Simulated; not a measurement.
Relaxed-ion elastic tensor of NaYS2 in space group R-3m (No. 166; Na on 3a, Y on 3b, S on 6c) in GPa (Voigt order), DFT-PBEsol with PAW potentials; density 3.31 g/cm³, 22.09 Å³ per atom.

```
 111  29.1  25.1   5.4   0.0   0.0
29.1   111  25.1  -5.4   0.0   0.0
25.1  25.1  68.6   0.0   0.0   0.0
 5.4  -5.4   0.0  26.5   0.0   0.0
 0.0   0.0   0.0   0.0  26.5   5.4
 0.0   0.0   0.0   0.0   5.4  41.0
```

**Question.** Is the crystal mechanically stable?

**Answer.** Yes: the smallest eigenvalue of C is 24.7 GPa.

**Question.** Work out the Voigt, Reuss and Hill averages.

**Answer.** K_V = 49.9, K_R = 47.2, K_H = 48.6; G_V = 32.9, G_R = 30.6, G_H = 31.7 GPa.

**Question.** Give Young's modulus, Poisson's ratio, Pugh's ratio and the universal anisotropy index.

**Answer.** E = 9KG/(3K + G) = 78.2 GPa; ν = 0.23; K/G = 1.53 (brittle by the Pugh limit of 1.75); A_U = 5G_V/G_R + K_V/K_R − 6 = 0.44.

**Question.** Estimate the sound speeds and the Debye temperature.

**Answer.** v_l = √((K + 4G/3)/ρ) = 5240 m/s, v_t = √(G/ρ) = 3100 m/s, mean 3430 m/s; Θ = (h/k)(3n/4πV)^(1/3) v_m = 364 K.

**Question.** How much does each axis shrink under pressure?

**Answer.** Linear compressibilities β_i = Σ_j S_ij (j = 1 to 3): x 5.2, y 5.2, z 11 per TPa.

The workflow started from a Materials Project entry (that database holds measured and hypothetical structures alike); the Crystallography Open Database files this formula in space group No. 166, but the cells were not matched. Whether it is the stable phase at ambient conditions was not checked. The cell was relaxed with PBEsol under the symmetry of its start; whether a distortion lowers the energy is not shown. The run is not spin-polarised.

Potentials: the later of the program's two PAW sets.
